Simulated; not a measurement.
The relaxed structure here is a generated cell of Si: the first start was made by placing the elements on the sites of a structure type. The end has the structure of a known high-pressure phase of silicon (Si-V), here relaxed at zero pressure, where the stable form is diamond-type (space group No. 227).

One stationary structure of Si. These are PBEsol (plane waves to 420 eV, PAW, scalar-relativistic) values and carry that method's errors.

```xyz
1
Lattice="2.6299 0.0000 0.0000 -1.3150 2.2776 0.0000 0.0000 0.0000 2.4650" Properties=species:S:1:pos:R:3 pbc="T T T"
Si     0.0000     0.0000     1.2325
```

Problem. Determine the symmetry and give the standard cell with its independent sites.

Solution. Space group P6/mmm (No. 191); a = 2.6299 Å, b = 2.6299 Å, c = 2.4650 Å, α = 90.00°, β = 90.00°, γ = 120.00°

```json
[
 {"atom": "Si", "site": "1b", "symmetry": "6/mmm", "x": "0.0000", "y": "0.0000", "z": "0.5000"}
]
```

This is the AFLOW prototype A_hP1_191_a (A_f, as in Sn).

Problem. Give the shortest distances between elements (the closest pairs, up to four, under 3.6 Å).

Solution. Si–Si 2.46 Å.

The volume per atom comes out as 14.76 Å³. The band gap is zero (metallic). The density of states at the Fermi level comes out as about 0.35 states/eV/atom (0.05 eV Fermi–Dirac broadening, 20×20×19 k-mesh).

No spin polarisation in the result.

It was reached from a disturbed copy of a P6₃/mmc (No. 194) cell (hcp (Mg type)), against which it lies -0.18 eV/atom.
